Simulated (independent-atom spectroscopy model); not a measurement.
Simulated ion backscattering from a thin film (Rutherford cross sections with L'Ecuyer screening, mean atomic weights, no energy loss or resonances); ideal resolution, and atoms about as light as the ion give no peak. Conditions: 2 MeV ⁴He ions, scattering angle 160°.

Q: Which composition gives this spectrum?

```tsv
energy (keV)	relative intensity
155	0.48
1732	44.2
1755	100.0
```

In this model the signal per atom, relative to the largest, is 0.00169 for the peak at 155, 0.884 for the peak at 1732, 1.00 for the peak at 1755.

A. Li₁₅Ag₄Sn₈
B. Li₃Ag₃Sn₂
C. Li₂AgSn₂
D. Li₁₇Ag₃Sn₆

A: D. Assignments: 155 Li, 1732 Ag, 1755 Sn. Intensity over signal per atom gives Li 0.48/0.00169 ≈ 280, Ag 44.2/0.884 ≈ 50, Sn 100.0/1.00 ≈ 100, in the ratio 17 : 3 : 6.
